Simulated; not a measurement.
**Is this Sb₂Se stable against decomposition?**

Level of theory: DFT PBE, scalar-relativistic, plane waves, PAW. Settings: cutoff 420 eV, Γ-centred meshes spaced at most about 0.3 Å⁻¹, and about 0.25 Å⁻¹ or finer for metals (2π included), Gaussian smearing. No spin polarisation.

Formation energies are uncorrected and refer to the elements' standard structures at the same level.

Temperature and zero-point effects are left out. Weakly bound directions are ill-defined at this level, which has no dispersion term (Sb2Se3 Pnma). Spin–orbit coupling, which can matter for Sb, is left out. The reference form of Se is held partly by dispersion forces, which this level lacks.

The competitors are the elements and 2 reference phases of this chemical system (from databases or known types: Sb2Se3, SbSe), relaxed at the same level; other known phases may be missing.

The candidate was reached from: Sn2Ir type (Fm-3m).

```
Sb Se
1.0
     0.00000    3.52438    3.52438
     3.52438    0.00000    3.52438
     3.52438    3.52438    0.00000
Sb Se
2 1
Direct
  0.25000 0.25000 0.25000
  0.75000 0.75000 0.75000
  0.00000 0.00000 0.00000
```

The lowest competing mixture at this composition:

```csv
phase,space group,source,share of atoms,ΔE_f (eV/atom)
Sb,-,element,0.4444,-0.0015
Sb2Se3,Pnma (No. 62),Materials Project,0.5556,-0.263
```

The lowest database cell of Sb (-0.0015) lies slightly below the reference, hence the non-zero entry.

Problem. What are the hull's energy here, the candidate's formation energy and its margin?

Solution. The hull lies at -0.147 eV/atom, the weighted sum of the last column. The candidate has 0.443 eV/atom, which is 0.59 eV/atom above it. The candidate matches no cell in the subsets of the Crystallography Open Database and the Materials Project at hand. A phase this far over the hull is unlikely to be made. It has the anti-fluorite type.
